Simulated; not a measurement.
# NiAuS2, settings compared

Input:

```yaml
crystal:
  lattice:
    - [0.0, 5.56708413, 0.0]
    - [5.56708413, 0.0, 0.0]
    - [2.78354207, 2.78354207, -4.98028608]
  atoms:
    - { symbol: Au, position: [0.0, 0.0, 0.0] }
    - { symbol: Au, position: [0.75, 0.25, 0.5] }
    - { symbol: Ni, position: [0.5, 0.5, 0.0] }
    - { symbol: Ni, position: [0.25, 0.75, 0.5] }
    - { symbol: S, position: [0.375, 0.429, 0.75] }
    - { symbol: S, position: [0.571, 0.125, 0.25] }
    - { symbol: S, position: [0.875, 0.821, 0.75] }
    - { symbol: S, position: [0.179, 0.625, 0.25] }
  symmetry: { tolerance: 0.0003 }
kpoints:
  mp_grid: { grid: [4, 4, 4], shift: [0, 0, 0] }
magnetization:
  spin_polarized: false
scf:
  occupations: { method: fermi_dirac, width: 0.0926 }
hamiltonian:
  pseudopotentials: { kind: paw }
  xc: pbe
basis:
  ecutwfc: 420
output:
  forces: true
  stress: true
  eigenvalues: true
```

Launch command:

```bash
dft run input.yaml --threads 1 --pin off --max-ram 2560MiB --backend cpu --events-out ev --progress --plain --runs-dir out
```

Origin of the cell: a known structure type with other elements, at an estimated volume, so it need not be a known compound.

Output of this run (shortened):

```
SCF iter   1: F=—  HF=-41587.061168 eV  Δρ=5.05e-3  dr2=2.96e-2  defer=13
SCF iter   2: F=—  HF=-41587.060571 eV  Δρ=1.90e-3  dr2=6.05e-3  defer=18
SCF iter   3: F=—  HF=-41587.060201 eV  Δρ=1.12e-3  dr2=1.56e-3  defer=18
SCF iter   4: F=—  HF=-41587.059977 eV  Δρ=2.42e-4  dr2=5.42e-5  defer=18
SCF iter   5: F=—  HF=-41587.060008 eV  Δρ=2.78e-4  dr2=8.66e-5  defer=18
SCF iter   6: F=—  HF=-41587.060002 eV  Δρ=1.52e-5  dr2=2.23e-7  defer=18
SCF iter   7: F=-41587.060002 eV  HF=-41587.060002 eV  Δρ=5.38e-6  dr2=2.43e-8
SCF 1 converged in 7 iterations: F = -41587.060002 eV  dr2 = 2.43e-8
SCF converged after 7 iterations
Free energy (F): -41587.060002 eV
Harris-Foulkes:  -41587.060002 eV  (|F-HF|=1.06e-8)
Internal energy: -41586.863685 eV  (E = F + TS)
E sigma→0 (E₀):  -41586.961844 eV
Entropy (-TS):   -0.196317 eV (-24.540 meV/atom)
Fermi energy:    9.563390 eV
--- Per-component energies (eV) ---
  E_band       = -1634.307365
  E_kinetic    = 2195.374131
  E_local      = -15506.847921  (includes V_loc(G=0)·N_el)
  E_nonlocal   = 1534.729092
  E_hartree    = 6524.137121
  E_xc         = -1009.355584
  E_vxc        = -1112.703271  (∫ρ·V_xc dr)
  E_paw        = -25073.967651  (= ΣΔE_a)
  E_vpaw       = -1793.154149  (= ΣTr[D̂ρ^β])
  E_aug_tail   = 0.003954  (compensation charges beyond the density's cutoff)
  E_ewald      = -10250.936826
  E_smearing   = -0.196317  (= −TS)
  Σ components = -41587.060002   (vs F -41587.060002, Δ=0.00e0)
--- Forces (eV/Å), atoms counted from 1 ---
  atom   1  Au     0.000000     0.000000    -0.000000
  atom   2  Au     0.000000     0.000000    -0.000000
  atom   3  Ni     0.000000     0.000000    -0.000000
  atom   4  Ni     0.000000     0.000000    -0.000000
  atom   5  S     -0.329707     0.000000    -0.000000
  atom   6  S     -0.000000     0.329707     0.000000
  atom   7  S      0.329707    -0.000000     0.000000
  atom   8  S      0.000000    -0.329707    -0.000000
  max |Σ_I F_I| component: 1.25e-16 eV/Å
--- Stress (GPa, compression-positive) ---
       -1.320668      -0.000000      -0.000000
       -0.000000      -1.320668      -0.000000
       -0.000000      -0.000000      -0.451672
  P = ⅓ Tr σ = -1.0310 GPa (-10.310 kbar)
```

The same input was run again with these changes:

1. `hamiltonian.hubbard` default → { sites: [{ species: Au, l: d, u_eff: 6.0 }], double_counting: fll }
2. `scf.occupations.width` 0.0926 → 0.005
3. `scf.occupations.width` 0.0926 → 0.05
4. `magnetization` { spin_polarized: false } → { spin_polarized: true, spin_orbit: true }; `hamiltonian.pseudopotentials` { kind: paw } → { kind: nc }; `scf.max_iter` default → 60; typed moments: none

```csv
run,end,SCF iterations,P (GPa),max force component (eV/Å),gap on mesh (eV),moment (μB),ΔE(σ→0) (meV/atom)
base,converged,7,-1.03,0.330,none,–,0
1,converged,12,1.01,0.229,none,–,–
2,converged,8,-1.12,0.299,none,–,-0.16
3,converged,7,-1.12,0.315,none,–,0.04
4,input refused,0,–,–,–,–,–
```

Energies are compared only where functional, datasets, charge and starting cell are the same.

Caveats of the base run: no spin polarisation, so a magnetic state may lie lower; no spin-orbit coupling, though heavy elements are present; the k mesh is coarse if the cell is a metal.

The base run ran for 17 s of wall time on 1 CPU thread(s) of a shared host, from the program's own first density.
